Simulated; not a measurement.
## zincblende-structured ThSb

Computed with an electronic-structure code (plane waves, PAW, 420 eV cutoff): PBEsol, scalar-relativistic, no spin polarisation, 8×8×8 k-mesh, Gaussian smearing of 0.05 eV; PAW files: the program's generated set soft_2.

```
Th Sb
1.0
     0.00000    3.49727    3.49727
     3.49727    0.00000    3.49727
     3.49727    3.49727    0.00000
Th Sb
1 1
Direct
  0.00000 0.00000 0.00000
  0.25000 0.25000 0.25000
```

This is a trial structure; measured cells of the compound in the Crystallography Open Database are in space group Fm-3m (rock salt).

The run above is the reference. The same cell was run again with other input settings; several of them aren't fit for production, so the rows show the settings' effect and aren't properties of the material.

```tsv
keys changed	outcome	ΔE (meV/atom)	P (GPa)	gap on the mesh (eV)	cell moment (μB)	largest force component (eV/Å)	SCF iterations	rough core-seconds	new warnings
none (reference)	converged	0.0	0.0	metal	–	0.000	–	–	–
kpoints.mp_grid.grid: [8, 8, 8] → [3, 3, 3]; scf.eigensolver.kind: "davidson"; basis.precision: "f64"	converged	-48.0	-0.2	metal	–	0.000	6	2.8	–
kpoints.mp_grid.grid: [8, 8, 8] → [5, 5, 5]; crystal.symmetry: {"detect": false}	converged	9.7	0.0	metal	–	0.000	7	17	–
basis.xc_grid: 1	converged	0.0	0.0	metal	–	0.000	7	13	–
crystal.symmetry: {"detect": false}; scf.initial_density.chi_scale: 0.1	converged	0.0	0.0	metal	–	0.000	8	90	–
```

These changes also left energy (to 0.1 meV/atom), pressure, gap, moment and forces as in the reference: scf.algorithm: "direct_min"; scf.n_extra_bands: 1 | scf.n_extra_bands: 4 | accuracy: "medium" | scf.algorithm: "direct_min".

ΔE is the energy with the smearing extrapolated to zero. It is left out where the change alters the Hamiltonian or the spin treatment. The varied runs start from atomic densities (corrected by the program's trained start where that serves), with the default search for lower states unless a row changes it.

(1) What happens with these changes: hamiltonian.xc: "pbesol" → "r2scan"?

Answer:

(1) outcome converged, P (GPa) 1.8, gap on the mesh (eV) metal, largest force component (eV/Å) 0.000, SCF iterations 7, rough core-seconds 23, new warnings cutoff below recommended.

Changing scf.algorithm only steers the path to self-consistency, so the energy stays within 0.5 meV/atom.

Of the reference: Scalar-relativistic only: spin–orbit splittings of the heavy atoms' levels are missing. The cell is a metal with an odd number of electrons, and spin polarisation wasn't tried.

Hardware for the timed runs behind this: 4 threads of Arm Neoverse N1. The hosts were shared, and the program was a development build.
